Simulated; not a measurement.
Starting cell, TiPbO3 (cubic perovskite):

```xyz
5
Lattice="3.9665 0.0000 0.0000 0.0000 3.9665 0.0000 0.0000 0.0000 3.9665" Properties=species:S:1:pos:R:3 pbc="T T T"
Pb     0.0000     0.0000     0.0000
Ti     1.9833     1.9833     1.9833
O      0.0000     1.9833     1.9833
O      1.9833     1.9833     0.0000
O      1.9833     0.0000     1.9833
```

In each cell atom 5 (O, nearest neighbour Ti at 1.983 Å; its periodic images, 4.0 Å or more away, move with it) moves by s·(1.000, 0.000, 0.000) (along Cartesian x), the rest being held.

Method: PBE (plane waves to 420 eV, PAW, scalar-relativistic). k mesh 7×7×7 (Γ-centred), Fermi-Dirac smearing 0.05 eV. F∥ is the force on the atom along that direction. Spin-orbit coupling is left out, though Pb is heavy. The PAW data are the program's earlier set. This is a high-temperature form of TiPbO3. TiPbO3 is run without spin polarisation. TiPbO3 was relaxed with its symmetry unable to fall.

| s (Å) | F∥ (eV/Å) |
|---|---|
| -0.590 | 2.637 |
| -0.472 | 1.946 |
| -0.354 | 1.354 |
| -0.236 | 0.843 |
| -0.118 | 0.399 |
| 0.000 | 0.000 |
| 0.118 | -0.399 |
| 0.236 | -0.843 |
| 0.354 | -1.354 |
| 0.472 | -1.946 |
| 0.590 | -2.637 |

Problem. What is the force constant k = d²E/ds² of this move at s = 0?

Solution. 3.31 eV/Å². The forces along the line at the two nearest points give (0.399 − (-0.399)) / (2·0.118) = 3.38 eV/Å²; the next pair corrects for the finite step.

(For displaced atoms, the force is minus the slope of the energy, and its curvature is a force constant, which sets phonon frequencies.)
